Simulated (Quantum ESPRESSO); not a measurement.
Field gradients of SnI₂ from a PBE PAW density (pw.x of a modified build of Quantum ESPRESSO, JTH datasets) with the all-electron reconstruction of Petrilli and co-workers, 20 Ha, k-mesh 3×3×5 through Γ:

```yaml
crystal:
  lattice:
    - [7.58388, 0.00000, 0.00000]
    - [0.00000, 7.58388, 0.00000]
    - [0.00000, 0.00000, 4.61946]
  atoms:
    - { symbol: Sn, position: [0.00000, 0.00000, 0.00000] }
    - { symbol: Sn, position: [0.50000, 0.50000, 0.50000] }
    - { symbol: I, position: [0.29597, 0.29597, 0.00000] }
    - { symbol: I, position: [0.70403, 0.70403, 0.00000] }
    - { symbol: I, position: [0.20403, 0.79597, 0.50000] }
    - { symbol: I, position: [0.79597, 0.20403, 0.50000] }
```
The cell comes from the Materials Project (a computed structure). It is SnI2 in P4₂/mnm; whether this form has been observed was not checked. Stability against distortions was not tested.

Vzz is the sum of three terms, each taken along its main axis: the smooth valence density, the ions (nucleus and frozen core) with the augmentation charges of all other spheres, and the all-electron minus smooth density in the atom's own sphere. The split hangs on the datasets.  Cores are frozen. Sn, I had no test against all-electron runs. Spin–orbit coupling is left out, a limit on Sn, I.

```json
[
 {"site": "Sn (atoms 1, 2)", "smooth valence density": "-0.035", "ions and other spheres": "0.034", "own sphere": "(withheld)", "Vzz (a.u.)": "(withheld)"},
 {"site": "I (atoms 3, 4, 5, 6)", "smooth valence density": "0.070", "ions and other spheres": "-0.109", "own sphere": "(withheld)", "Vzz (a.u.)": "(withheld)"}
]
```

### Question
What belongs in the gaps?

### Answer

- Sn (atoms 1, 2), own sphere: -0.169
- Sn (atoms 1, 2), Vzz (a.u.): -0.170
- I (atoms 3, 4, 5, 6), own sphere: -3.786
- I (atoms 3, 4, 5, 6), Vzz (a.u.): -3.825
